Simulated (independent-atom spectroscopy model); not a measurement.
## Simulated characterisation of Ba₄P₂O

Density 4.572 g/cm³ (from a DFT-relaxed cell); formula mass 627 g/mol; mass fractions Ba 87.6 %, P 9.9 %, O 2.6 %.

**Electron mean free paths.** Computed with TPP-2M (inelastic) and free-atom Dirac partial waves (elastic, transport); the effective attenuation length for overlayers is L = λ(1 − 0.738 ω) with albedo ω = λ/(λ + λ_tr). The TPP-2M gap parameter is set to 0, which shortens the paths if the solid is an insulator. Both formulas are extrapolated above 2 keV.

TPP-2M valence count per formula unit: 24; free-electron plasmon energy 12.0 eV.

```csv
energy (eV),inelastic λ (nm),elastic (nm),transport (nm),albedo,attenuation length (nm)
100,0.597,0.358,1.46,0.291,0.469
285,1.07,0.606,2.47,0.301,0.829
300,1.10,0.621,2.55,0.302,0.857
1400,3.42,1.40,11.8,0.224,2.85
2000,4.54,1.73,18.5,0.197,3.88
3000,6.31,2.21,31.9,0.165,5.54
5000,9.63,3.04,65.6,0.128,8.72
10000,17.3,4.81,184,0.086,16.2
```

**X-ray optical constants.** Calculated from Henke scattering factors for independent atoms, n = 1 − δ + iβ; rough below about 100 eV and near edges. The attenuation length counts photoabsorption alone, and no critical angle is given where β exceeds 0.3 δ.

| hν (eV) | δ | β | attenuation length (μm) | critical angle (°) |
| --- | --- | --- | --- | --- |
| 153 | 2.003e-02 | 5.640e-03 | 0.114 | 11.5 |
| 183.3 | 1.111e-02 | 2.439e-03 | 0.221 | 8.54 |
| 392.4 | 2.412e-03 | 8.969e-04 | 0.280 | – |
| 1253.6 | 3.762e-04 | 2.056e-04 | 0.383 | – |
| 3140 | 7.428e-05 | 1.191e-05 | 2.64 | 0.698 |
| 3350 | 6.517e-05 | 9.495e-06 | 3.10 | 0.654 |
| 6403.8 | 1.800e-05 | 3.879e-06 | 3.97 | 0.344 |
| 6930 | 1.585e-05 | 2.944e-06 | 4.84 | 0.323 |
| 8047.8 | 1.209e-05 | 1.729e-06 | 7.09 | 0.282 |
| 12398.4 | 5.180e-06 | 3.528e-07 | 22.6 | 0.184 |

The total electron density is 1.15 per Å³.

**Electron-excited X-ray lines.** Calculated thin-foil intensities (RBEB ionisation, xraylib yields and rates) for an ideal detector. Only a fixed set of main lines is modelled (Kα, Kβ; from Sc Lℓ, Lη, Lα, Lβ1-4,6,15, Lγ1-3; from Gd Mα and Mβ, which are rough), and Siegbahn partners within 80 eV are merged at their weighted mean. Lines under 0.5 % are left out.

Conditions: 200 keV beam, spectrum up to 20 keV.

Peaks as energy (keV) (assignment, relative intensity): 0.525 (O Kα1,2, 13.9), 2.010 (P Kα1,2, 48.5), 2.136 (P Kβ1,3, 2.2), 3.954 (Ba Lℓ, 3.9), 4.331 (Ba Lη, 1.2), 4.465 (Ba Lα1,2, 100.0), 4.827 (Ba Lβ1, 44.6), 4.897 (Ba Lβ3,4, 17.6), 4.994 (Ba Lβ6, 0.87), 5.157 (Ba Lβ2,15, 15.8), 5.531 (Ba Lγ1, 7.2), 5.804 (Ba Lγ2,3, 4.0).
